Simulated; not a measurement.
Relaxed candidate structures of Ni:

A. Fm-3m (No. 225), cF12; a = 5.287 Å, b = 5.287 Å, c = 5.287 Å, α = 90.00°, β = 90.00°, γ = 90.00°; Ni 8c (0.250, 0.250, 0.250); Ni 4a (0.000, 0.000, 0.000); ferromagnetic

B. I4/mmm (No. 139), tI2, AFLOW prototype A_tI2_139_a (A_a); a = 2.8949 Å, b = 2.8949 Å, c = 2.5027 Å, α = 90.00°, β = 90.00°, γ = 90.00°; Ni 2a (0.000, 0.000, 0.000); ferromagnetic

C. P6₃/mmc (No. 194), hP2, hcp (Mg type); a = b = 2.4468 Å, c = 4.0174 Å, α = β = 90.00°, γ = 120.00°; Ni 2c (0.333, 0.667, 0.250); ferromagnetic

D. R-3m, hexagonal axes (No. 166), hR12; a = b = 5.6284 Å, c = 17.4010 Å, α = β = 90.00°, γ = 120.00°; Ni 18h (0.277, 0.138, 0.227); Ni 18h (0.198, 0.396, 0.036); ferromagnetic

**Question.** Order them by energy per atom (lowest first) at the level PBEsol (plane waves to 420 eV, PAW, scalar-relativistic).

**Answer.** C (reference), B (+0.06 eV/atom), A (+0.53 eV/atom), D (+0.76 eV/atom)

The lowest structure calculated, Fm-3m, cF4, fcc (Cu type), ferromagnetic, is not among these; it lies 0.03 eV/atom below the lowest of them. 4 runs with a doubtful electronic state, a coarser numerical grid, an end not at rest or a source that can't be used are left out. Each run could gain symmetry but not lose that of its start, so entries can be saddle points. From databases, or of a type measured for this composition: P6₃/mmc, hP2, hcp (Mg type), ferromagnetic; the others are generated cells (placed on structure types, drawn at random, substituted or restacked) that were not matched to a known phase here. Each structure is listed in the lowest spin state found for it. Static energies at zero pressure. The runs use different k-meshes, so differences are rounded accordingly. Spin states reached: ferromagnetic; spin orders were not searched systematically.
